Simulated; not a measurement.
Formation energies at 0 K from the unnamed program at the PBEsol level (PAW), against the elements in the same set-up, with no fitted corrections:

| phase | ΔH_f (eV/atom) |
|---|---|
| CuAu3, Cu3Au type | -0.022 |
| Cu3Au, Cu3Au type | -0.044 |

### Question
Is CuAu, L1₀ or tetragonal B2 stable against these phases and the elements? Estimate its formation energy too.

### Answer
Its ΔH_f is -0.057 eV/atom. The lowest competing mixture is 0.50 CuAu3 + 0.50 Cu3Au (fractions of atoms) at -0.033 eV/atom, so it lies 24 meV/atom below it and is stable within this set. The full set behind this holds at least three quarters of the ordered compounds of these elements in the selection from the Crystallography Open Database that was checked; others could change the result.

Standing as an ambient phase not checked: CuAu3, Cu3Au type. All cells were relaxed under the symmetry of their starts (and spin orders); stability against distortions was not tested throughout. Rows with no word on spin ran without spin polarisation. Spin–orbit coupling is left out wherever it is not named.

Potentials: the later of the program's two PAW sets.

Formation energies count from the lowest solids of the elements computed at the same level, not from gases.
